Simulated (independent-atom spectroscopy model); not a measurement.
## Eu₂Si₃Pd: X-ray fluorescence

Material: Eu₂Si₃Pd, density 6.289 g/cm³ (from a cell in the Crystallography Open Database). Calculated with the Sherman equation for a thick sample under monochromatic light: primary fluorescence only, ideal detector. Only a fixed set of main lines is modelled (Kα, Kβ; from Sc Lℓ, Lη, Lα, Lβ1-4,6,15, Lγ1-3; from Gd Mα and Mβ, which are rough), and Siegbahn partners within 80 eV are merged at their weighted mean. Lines under 1 keV or 0.3 % are left out.

Input settings:

```yaml
task: "xrf"
elements: ["Eu", "Si", "Pd"]
counts: [2, 3, 1]
density: 6.289   # g/cm^3
photon_energy: 17.479   # keV
incidence_angle: 45   # deg
take_off_angle: 45   # deg
```

Conditions: 17.479 keV photons, incidence 45°, take-off 45° from the surface.

| energy (keV) | assignment | relative intensity | depth (μm) |
| --- | --- | --- | --- |
| 2.838 | Pd Lα1,2 | 1.6 | 0.91 |
| 2.990 | Pd Lβ1 | 0.65 | 1.0 |
| 3.062 | Pd Lβ3,4 | 0.36 | 1.1 |
| 5.177 | Eu Lℓ | 3.1 | 2.7 |
| 5.817 | Eu Lη | 1.6 | 3.5 |
| 5.843 | Eu Lα1,2 | 100.0 | 3.6 |
| 6.438 | Eu Lβ4 | 13.3 | 4.4 |
| 6.457 | Eu Lβ1 | 75.8 | 4.4 |
| 6.571 | Eu Lβ3 | 20.1 | 4.6 |
| 6.617 | Eu Lβ6 | 1.2 | 4.7 |
| 6.844 | Eu Lβ2,15 | 23.6 | 5.0 |
| 7.484 | Eu Lγ1 | 10.4 | 3.5 |
| 7.784 | Eu Lγ2,3 | 5.5 | 3.1 |

The depth is the 1/e sampling depth of each line in this geometry.

Q: How do the shares of the listed intensity compare with the atomic fractions?

A: Eu: 99.0 % of the intensity, 33.3 % of the atoms; Pd: 1.0 % of the intensity, 16.7 % of the atoms. Excitation, fluorescence yield and absorption in the matrix differ from line to line. No peak is listed for Si (not excited, outside the range or under the cut).
